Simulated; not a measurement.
PtAs2:
```
CELL_PARAMETERS angstrom
      6.15808     0.00000     0.00000
      0.00000     6.15808     0.00000
      0.00000     0.00000    26.00000
ATOMIC_POSITIONS crystal
  Pt 0.00000 0.00000 0.50000
  Pt 0.50000 0.50000 0.50000
  As 0.13329 0.63329 0.50000
  As 0.86671 0.36671 0.50000
  As 0.63329 0.86671 0.50000
  As 0.36671 0.13329 0.50000
```
The layer is periodic in x and y and isolated along z.

Relaxed with PBE.

Question: All from the unnamed program at the PBE level (PAW), unless another level is named. Give the highest zone-centre frequency.

Answer: 301 cm⁻¹.

Question: Predict the dynamical stability at Γ.

Answer: no clearly imaginary mode.

Space group P4/mbm (planar pentagonal (Cairo)-type). The layer was typed in or built on a layer type; whether it exists free-standing was not checked. It is flat by the symmetry kept. The cell was relaxed with PBE under the symmetry of its start. The run is not spin-polarised. A small band overlap can be real or an error of a semilocal functional. As this level gives no gap, phonon frequencies hold no LO–TO term and depend on the k-mesh and smearing (Fermi–Dirac, 0.1 eV here). Spin–orbit coupling is left out wherever it is not named.

Potentials: the later of the program's two PAW sets.
